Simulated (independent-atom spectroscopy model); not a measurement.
Ion backscattering of Li₂AlCr₂SbO₈

Material: Li₂AlCr₂SbO₈, density 4.512 g/cm³ (from a DFT-relaxed cell). Simulated ion backscattering from a thin film (Rutherford cross sections with L'Ecuyer screening, mean atomic weights, no energy loss or resonances); ideal resolution, and atoms about as light as the ion give no peak.

Input settings:

```yaml
task: "rbs"
elements: ["Li", "Al", "Cr", "Sb", "O"]
counts: [2, 1, 2, 1, 8]
density: 4.512   # g/cm^3
ion: "He"
ion_energy: 2.3   # MeV
scattering_angle: 160   # deg
```

Conditions: 2.3 MeV ⁴He ions, scattering angle 160°.

| energy (keV) | assignment | relative intensity | kinematic factor | cross section (b/sr) |
| --- | --- | --- | --- | --- |
| 178 | Li | 0.32 | 0.0773 | 0.00435 |
| 853 | O | 17.6 | 0.3708 | 0.0590 |
| 1288 | Al | 6.3 | 0.5600 | 0.169 |
| 1705 | Cr | 44.1 | 0.7414 | 0.592 |
| 2025 | Sb | 100.0 | 0.8802 | 2.68 |
